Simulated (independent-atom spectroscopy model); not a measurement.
## Electron backscattering and penetration of LuAl₈Fe₄

Material: LuAl₈Fe₄, density 5.311 g/cm³ (from a cell in the Crystallography Open Database). Monte Carlo simulation with 6000 electron tracks, free-atom Dirac elastic cross sections and the Joy-Luo stopping power; no straggling, secondaries or channelling.

Beam tilt 60° from the normal.

```csv
beam (keV),backscatter coefficient,mean exit energy / beam energy,depth holding 99 % of tracks (nm),median deposition depth (nm),radius holding 90 % of exits (nm)
5,0.47,0.75,160,41,100
20,0.50,0.78,1600,410,980
30,0.50,0.78,3100,820,1900
```

Run: 1.5 s of CPU time on 1 thread of Intel(R) Xeon(R) Processor @ 2.60GHz (shared host), peak memory 0.87 GiB.
